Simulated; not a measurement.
TaCuN₂ in space group R-3m (No. 166; Ta on 3b, Cu on 3a, N on 6c) at seven volumes, DFT-PBEsol with PAW potentials, shape and atoms relaxed at each. One row is withheld.

| V (Å³/atom) | P (GPa) | gap on the k-mesh (eV) |
|---|---|---|
| 11.099 | 24.67 | 0.11 |
| 11.464 | ? | ? |
| 11.830 | 7.02 | 0.30 |
| 12.196 | 0.00 | 0.37 |
| 12.562 | -6.05 | 0.44 |
| 12.928 | -11.23 | 0.49 |
| 13.294 | -15.67 | 0.54 |

**Question.** Fit the shown pressures and predict the withheld one.

**Answer.** Third-order Birch–Murnaghan: P = (3/2)B₀(x^(7/2) − x^(5/2))[1 + (3/4)(B′ − 4)(x − 1)] with x = (V₀/V)^(2/3). Least squares on the six rows gives V₀ = 12.196 Å³/atom, B₀ = 216.4 GPa, B′ = 4.04. At V = 11.464, x = 1.0421 and P = 15.18 GPa. The run itself gave 15.19 GPa.

**Question.** Do the same for the gap.

**Answer.** A parabola in y = ln(V/V₀) gives E_g = 0.37 + (2.3)y + (-5)y² eV; at y = -0.0619 that is 0.21 eV. The run gave 0.21 eV.

The first step of the workflow began from a Materials Project structure, measured or hypothetical; the Crystallography Open Database files this formula in space group No. 166, but the cells were not matched. Whether it is the stable phase at ambient conditions was not checked. Symmetry was held in the PBEsol relaxation; whether a distortion lowers the energy is not shown. The run is not spin-polarised. Spin–orbit coupling is left out wherever it is not named.

Potentials: the later of the program's two PAW sets.
